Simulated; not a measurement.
### Question
K3Sb in space group Fm-3m (No. 225; K on 4b, K on 8c, Sb on 4a) is relaxed with PBE (plane waves, PAW). What lattice parameters of the conventional cell result?

### Answer
a = 8.556 Å.

### Question
Is it a metal or does it have a gap at this level?

### Answer
A gap of 0.67 eV, direct.

The workflow started from a Materials Project entry (that database holds measured and hypothetical structures alike); the Crystallography Open Database files this formula in space group No. 225, but the cells were not matched. Whether it is the stable phase at ambient conditions was not checked. Symmetry was held in the PBE relaxation; whether a distortion lowers the energy is not shown. Scalar-relativistic: spin–orbit coupling is off unless named, which matters more the heavier the elements.

Potentials: the later of the program's two PAW sets.
